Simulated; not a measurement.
# Trial structures of Cd2TeS

Cd2TeS was placed in 5 structures, taken from a database of computed structures, borrowed from other compounds or built from prototypes, and relaxed with PBEsol and then r2SCAN+rVV10, symmetry kept. Energies are static, from a final single point; gaps are the least over its mesh and special points. Computed values for non-magnetic cells; some structures come from databases, others from prototypes and may be hypothetical.

```
                       start  ends in  volume (Å³/atom)  energy, r2SCAN+rVV10 (meV/atom)  gap, r2SCAN+rVV10 (eV)    shaken (PBEsol)
        Na2CuP type (No. 63)     Cmcm             30.16                              622                    0.94         not tested
        K2SbAu type (No. 63)     Cmcm             27.81                              399                   metal      falls 306 meV
       In2AsP type (No. 115)    P-4m2             29.54                                0                    0.91  returns (8 atoms)
database cell P3m1 (4 atoms)     P3m1             29.60                               13                    0.45  returns (8 atoms)
       Ca2NCl type (No. 166)     R-3m             23.71                               97                   metal  returns (8 atoms)
```
Energies count from the lowest cell; the last column tells what a randomly displaced small cell does when relaxed without symmetry, which tests only the distortions that fit it.

Of the symmetric cells the lowest is the one started from In2AsP type (No. 115), which ends in P-4m2 (No. 115), 13 meV an atom below the next (database cell P3m1 (4 atoms)). Other structures, not tried here, could lie lower.

The cells shaken are PBEsol's, whose volumes can differ from those tabled by ten per cent. The falls are PBEsol's, in meV an atom on the shaken cell's own mesh; a cell that falls isn't a minimum, and its place in the table may change once it distorts.

The cells in order of energy (the first three):
- In2AsP type (No. 115): P-4m2, 29.54 Å³ an atom. Cd is surrounded by 2 S at 2.57 Å and 2 Te at 2.79 Å; S is surrounded by 4 Cd at 2.57 Å; Te is surrounded by 4 Cd at 2.79 Å.
- database cell P3m1 (4 atoms): P3m1, 29.60 Å³ an atom. Cd is surrounded by 1 S at 2.53 Å and 3 Te at 2.77 Å; Cd is surrounded by 3 S at 2.61 Å and 1 Te at 2.82 Å; Te is surrounded by 4 Cd at 2.77–2.82 Å; S is surrounded by 4 Cd at 2.53–2.61 Å.
- Ca2NCl type (No. 166): R-3m, 23.71 Å³ an atom. Cd is surrounded by 3 S at 2.78 Å and 3 Te at 2.98 Å; Te is surrounded by 6 Cd at 2.98 Å; S is surrounded by 6 Cd at 2.78 Å.

The lowest symmetric cell:
```yaml
crystal:
  lattice:
    - [4.38846, 0.00000, 0.00000]
    - [0.00000, 4.38846, 0.00000]
    - [0.00000, 0.00000, 6.13593]
  atoms:
    - { symbol: Cd, position: [0.50000, 0.00000, 0.71953] }
    - { symbol: Cd, position: [0.00000, 0.50000, 0.28047] }
    - { symbol: S, position: [0.00000, 0.00000, 0.50000] }
    - { symbol: Te, position: [0.50000, 0.50000, 0.00000] }
```

No spin-orbit coupling is included; it can move band edges with weight on the heavy atoms by tenths of an eV.

Wall-clock times with 4 to 8 atoms in the input: r2SCAN+rVV10 single point (5 runs), 22 to 36 s each; r2SCAN+rVV10 relaxation (5 runs), 48 s to 2.8 min each; PBEsol relaxation (9 runs), 23 s to 7.7 min each. They ran on 2 to 4 threads of Arm Neoverse V1 or Arm Neoverse V2. Launch command of the longest: `dft run input.yaml --threads 2 --pin off --max-ram 2211MiB --backend cpu --events-out ev --progress --plain --runs-dir out`. Each time covers all that its run computed. The hosts were shared with other jobs. The program was a development build.
